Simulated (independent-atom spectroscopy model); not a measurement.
**Li₄Mn₃Co₃Te₂O₁₆: electron backscattering and penetration**

Material: Li₄Mn₃Co₃Te₂O₁₆, density 4.792 g/cm³ (from a DFT-relaxed cell). Monte Carlo simulation with 6000 electron tracks, free-atom Dirac elastic cross sections and the Joy-Luo stopping power; no straggling, secondaries or channelling.

Beam tilt 70° from the normal.

```
beam (keV)  backscatter coefficient  mean exit energy / beam energy  depth holding 99 % of tracks (nm)  median deposition depth (nm)  radius holding 90 % of exits (nm)
         2                     0.51                            0.74                                 39                           8.1                                 27
         3                     0.53                            0.74                                 71                            16                                 52
        50                     0.56                            0.81                               7700                          2000                               5000
```

Run: 0.96 s of CPU time on 1 thread of Intel(R) Xeon(R) Processor @ 2.60GHz (shared host), peak memory 0.87 GiB.
